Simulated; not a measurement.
InAs:
```
InAs
1.0
    3.49610     2.04815     0.00000
   -3.49610     2.04815     0.00000
   -2.29320     0.00000     3.31866
In As
1 1
Direct
  0.50000   0.50000   0.50000
  0.00000   0.00000   0.00000
```

Relaxed with PBE. Special points in fractions of this cell's reciprocal vectors: Γ (0.000, 0.000, 0.000); C (0.377, 0.377, 0.000); C2 (-0.377, 0.623, 0.000); Y2 (-0.500, 0.500, 0.000); M2 (-0.500, 0.500, 0.500); D (-0.252, 0.748, 0.500); D2 (0.252, 0.252, 0.500); A (0.000, 0.000, 0.500); L2 (0.000, 0.500, 0.500); V2 (0.000, 0.500, 0.000).

### Question
List the band energies nearest the Fermi level at these points for PBE in a plane-wave PAW code.

### Answer
In eV from the Fermi level; about four levels below and three above (degenerate sets whole), none deeper than 8.9 eV; points with the same levels are listed once.

| k | below | above |
|---|---|---|
| Γ | -0.60 -0.22 -0.16 -0.04 | 7.14 7.21 7.42 |
| C | -5.02 -4.13 -1.46 -0.04 | 5.46 6.87 8.01 |
| Y2 | -4.65 -2.87 -2.27 -2.07 | 3.94 9.24 9.28 |
| M2 | -6.39 | 0.17 0.19 2.09 |
| D | -4.68 -3.65 -3.64 | 2.24 4.13 6.87 |
| A | -6.45 | 0.21 0.27 2.18 |
| L2 | -4.65 -2.87 -2.22 -2.13 | 3.94 9.23 9.26 |
| V2 | -6.49 | 0.25 0.30 2.23 |

Space group C2/m. The cell is a constructed one that is, after relaxation, a slightly distorted rocksalt structure, the type that InAs takes under high pressure. It is not the phase usual at ambient conditions (space group No. 216). The cell lies within 0.08 Å of space group R-3m, so the lower symmetry may be a remainder of the relaxation. The cell keeps a stress of up to 0.2 GPa. The PBE relaxation kept the symmetry of its start; its stability against distortions is not shown here. Spin–orbit coupling is left out wherever it is not named.

Potentials: the later of the program's two PAW sets.
